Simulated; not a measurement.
## EuTe2, relaxed from a CdCl2-type start to space group Fm-3m (read at 0.02 Å)

Level of theory: DFT, PBE+U (U_eff = 6 eV on Eu 4f), scalar-relativistic, collinear spin; plane waves to 420 eV with PAW datasets, 8×8×8 k-mesh, Gaussian smearing of 0.05 eV; PAW files: the program's generated set soft_2.

```
Eu Te
1.0
     2.71118    1.56530    4.41961
    -2.71118    1.56530    4.41961
     0.00000   -3.13060    4.41961
Eu Te
1 2
Direct
  0.00000 0.00000 0.00000
  0.24992 0.24992 0.24992
  0.75008 0.75008 0.75008
```

This is a trial structure made by placing the elements on a prototype's sites, so it needn't be the stable form.

Magnetic state: ferromagnetic, site spin moments Eu 6.92; Te 0.09 μB.

The cell above was scaled in volume, and shape and atoms were relaxed at each volume within its symmetry. Energies are counted from the cell above.

| V (Å³/atom) | ΔE (meV/atom) | P from the stress (GPa) |
| --- | --- | --- |
| 35.449 | 11.49 | 1.89 |
| 36.011 | 5.87 | 1.32 |
| 36.762 | 1.38 | 0.62 |
| 37.512 | 0.00 | 0.00 |
| 38.262 | 1.38 | -0.56 |
| 39.012 | 5.22 | -1.06 |
| 40.138 | 15.06 | -1.71 |
| 41.263 | 29.12 | -2.27 |

Question: Do the energies and the pressures agree? Compare −ΔE/ΔV between neighbouring points (1 meV/Å³ = 0.1602 GPa) with the mean of their pressures.

Answer: 
```
interval (Å³/atom)  −ΔE/ΔV (GPa)  mean P (GPa)
    35.45 to 36.01           1.6           1.6
    36.01 to 36.76           1.0           1.0
    36.76 to 37.51           0.3           0.3
    37.51 to 38.26          -0.3          -0.3
    38.26 to 39.01          -0.8          -0.8
    39.01 to 40.14          -1.4          -1.4
    40.14 to 41.26          -2.0          -2.0
```
They differ by 0.02 GPa at most.

Question: What do the two routes give for V0, B0 and B0′?

Answer: A third-order Birch–Murnaghan fit of the energies: V0 = 37.50 Å³/atom, B0 = 30 GPa, B0′ = 4.6. A polynomial of P in ln V, with B = −dP/d ln V at P = 0: V0 = 37.51 Å³/atom, B0 = 29 GPa, B0′ = 4.5.

B0·V0 = 29.5 GPa × 37.50 Å³ = 6.92 eV/atom sets the scale: near the minimum ΔE ≈ ½ B0 V0 x², with x = V/V0 − 1, and a pressure of 0.30 GPa squeezes the volume by about 1 %. At the ends of the curve: x = −5.5 % predicts 10.3 meV/atom and the run gives 11.5; x = +10.0 % predicts 34.8 meV/atom and the run gives 29.1. The lopsidedness is anharmonic: atoms resist being pushed together more than being pulled apart.

No spin–orbit coupling, a notable omission for heavy elements. The run wasn't fully tested for a lower electronic state. Site moments are of spin, integrated over atomic spheres. The moments were started parallel, and the real magnetic order may be another.

Run times: 8 of the runs behind this (inputs of 3 atoms) took 49 to 69 s of wall time each (median 55 s), on 2 threads of Arm Neoverse V1. Launch command: `dft run input.yaml --threads 2 --pin off --max-ram 2662MiB --backend cpu --events-out ev --progress --plain --runs-dir out`. The hosts were shared with other jobs. The program was a development build.
